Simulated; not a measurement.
Notes on BaHCl

```
CELL_PARAMETERS angstrom
4.42214 0.00000 0.00000
0.00000 4.42214 0.00000
0.00000 0.00000 7.28436
ATOMIC_POSITIONS crystal
Cl 0.25000 0.25000 0.65260
Cl 0.75000 0.75000 0.34740
Ba 0.25000 0.25000 0.20910
Ba 0.75000 0.75000 0.79090
H 0.75000 0.25000 0.00000
H 0.25000 0.75000 0.00000
```

The numbers come from plane-wave PAW DFT: PBE, no spin polarisation, 420 eV, 6×6×4 Γ-centred k points, fermi-dirac occupations (width 0.1 eV). Nothing was relaxed.

Task: What is the band gap?

Result: The gap is 3.44 eV, direct at the points sampled. A semilocal functional usually gives too small a gap.

Task: Is the cell too large or too small?

Result: The pressure is -0.1 GPa (compression positive), so with the atoms held at these fractions the cell is close to zero pressure.

Task: What is the formation energy?

Result: -1.62 eV an atom against the elements' usual phases (free molecules for gases, crystals otherwise, with no correction for O₂ or N₂), so it is bound against them; other compounds may still compete. Relaxing would lower it.

Task: Give the Bader charges.

Result: Bader charges in e: Ba +1.49, H -0.68, Cl -0.81. In the mean Ba gives up most and Cl takes most.

Task: Describe some of the short contacts.

Result: Ba–H at 2.68 Å: least valence density 0.14 e/Å³ and ELF 0.17 there, a closed-shell (ionic or weak) contact. H–H at 3.13 Å: least valence density 0.04 e/Å³ and ELF 0.05 there, a closed-shell (ionic or weak) contact. Cl–Ba at 3.23 Å: least valence density 0.12 e/Å³ and ELF 0.08 there, a closed-shell (ionic or weak) contact. Both are smooth PAW fields, read partly inside the augmentation spheres.

Task: Which atom feels the largest force, and which way?

Result: The largest is on Ba3 (and as large on other atoms): 0.10 eV/Å, components (0.00, 0.00, -0.10). It makes 55° with the line to a nearest neighbour, H5 at 2.68 Å.

Origin: a database entry at a rescaled volume.

The run behind this (6 atoms in its input) took 28 s of wall time on one thread (processor not recorded). The program was a development build.
